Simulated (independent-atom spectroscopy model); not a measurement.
## Core-loss edges of NaLi₃H₈N₄

Material: NaLi₃H₈N₄, density 1.171 g/cm³ (from a DFT-relaxed cell). Calculated core-loss signals from Born partial cross sections, each subshell integrated from its own tabulated edge; fine structure, white lines and giant resonances are missing. Listed are K, p, d and f edges from 35 to 3200 eV; where a pair is split by more than 0.35 of the window only the lower edge is given, and overlap of windows is ignored.

Input settings:

```yaml
task: "eels"
elements: ["Na", "Li", "H", "N"]
counts: [1, 3, 8, 4]
density: 1.171   # g/cm^3
beam_energy: 80   # keV
collection_angle: 10   # mrad
window: 100   # eV
```

Conditions: 80 keV beam, collection semi-angle 10 mrad, window 100 eV.

```
edge (eV)  assignment  relative intensity  cross section (b)
       55        Li K               100.0              97200
      402         N K                 3.8               2790
     1071        Na K               0.068                197
```

**Question.** How do the shares of the listed intensity compare with the atomic fractions?

**Answer.** Li: 96.2 % of the intensity, 18.8 % of the atoms; N: 3.7 % of the intensity, 25.0 % of the atoms; Na: 0.1 % of the intensity, 6.2 % of the atoms. Partial cross sections fall steeply with edge energy. No peak is listed for H (not excited, outside the range or under the cut).
